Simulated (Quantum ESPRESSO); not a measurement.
Field gradients of LiBH₄ from a PBE PAW density (pw.x of a modified build of Quantum ESPRESSO, JTH datasets) with the all-electron reconstruction of Petrilli and co-workers. The input of pw.x:

```
&CONTROL
  calculation = 'scf'
  prefix = 'x'
  pseudo_dir = './pseudo'
  outdir = './out'
  tprnfor = .true.
/
&SYSTEM
  ibrav = 0
  nat = 12
  ntyp = 3
  ecutwfc = 60
  ecutrho = 240
  occupations = 'fixed'
  nbnd = 14
/
&ELECTRONS
  conv_thr = 1e-11
/
ATOMIC_SPECIES
Li 6.940 Li.GGA_PBE-JTH.UPF
B 10.810 B.GGA_PBE-JTH.UPF
H 1.008 H.GGA_PBE-JTH.UPF
CELL_PARAMETERS angstrom
    4.072910000000     0.000000000000     0.000000000000
   -0.000263000000     4.080360000000     0.000000000000
   -0.010603000000    -0.019119000000     5.066643000000
ATOMIC_POSITIONS crystal
Li     0.991700000000     0.010500000000     0.000800000000
Li     0.495200000000     0.492400000000     0.501700000000
B      0.501100000000     0.495700000000     0.002700000000
B      0.995900000000     0.003000000000     0.500100000000
H      0.000800000000     0.758900000000     0.639500000000
H      0.239000000000     0.000400000000     0.360900000000
H      0.999500000000     0.252700000000     0.632900000000
H      0.499700000000     0.245400000000     0.872600000000
H      0.254400000000     0.503100000000     0.139100000000
H      0.748900000000     0.501400000000     0.139000000000
H      0.500900000000     0.739700000000     0.862900000000
H      0.743700000000     0.998100000000     0.369200000000
K_POINTS automatic
6 6 5 0 0 0
```
The geometry is a computed Materials Project entry, not a measured one. It is LiBH4 in P1; whether this form has been observed was not checked. Stability against distortions was not tested. Forces on the atoms reach 0.19 eV/Å at this level.

Vzz is the sum of three terms, each taken along its main axis: the smooth valence density, the ions (nucleus and frozen core) with the augmentation charges of all other spheres, and the all-electron minus smooth density in the atom's own sphere. The split hangs on the datasets.  Cores are frozen. Against all-electron runs on small test molecules, this scheme's |Vzz| missed by −3 to +1 % on H.

```csv
site,smooth valence density,ions and other spheres,own sphere,Vzz (a.u.)
H1 (atom 5),-0.306,0.482,___,___
H2 (atom 6),-0.307,0.488,___,___
H3 (atom 7),-0.305,0.484,___,___
H4 (atom 8),-0.307,0.492,___,___
H5 (atom 9),-0.307,0.484,___,___
H6 (atom 10),-0.305,0.481,___,___
H7 (atom 11),-0.306,0.481,___,___
H8 (atom 12),-0.307,0.484,___,___
```

Problem. Some entries are withheld; supply them.

Solution. 
- H1 (atom 5), own sphere: -0.001
- H1 (atom 5), Vzz (a.u.): 0.175
- H2 (atom 6), own sphere: -0.001
- H2 (atom 6), Vzz (a.u.): 0.180
- H3 (atom 7), own sphere: -0.001
- H3 (atom 7), Vzz (a.u.): 0.179
- H4 (atom 8), own sphere: -0.001
- H4 (atom 8), Vzz (a.u.): 0.184
- H5 (atom 9), own sphere: -0.001
- H5 (atom 9), Vzz (a.u.): 0.177
- H6 (atom 10), own sphere: -0.001
- H6 (atom 10), Vzz (a.u.): 0.176
- H7 (atom 11), own sphere: -0.001
- H7 (atom 11), Vzz (a.u.): 0.174
- H8 (atom 12), own sphere: -0.001
- H8 (atom 12), Vzz (a.u.): 0.176
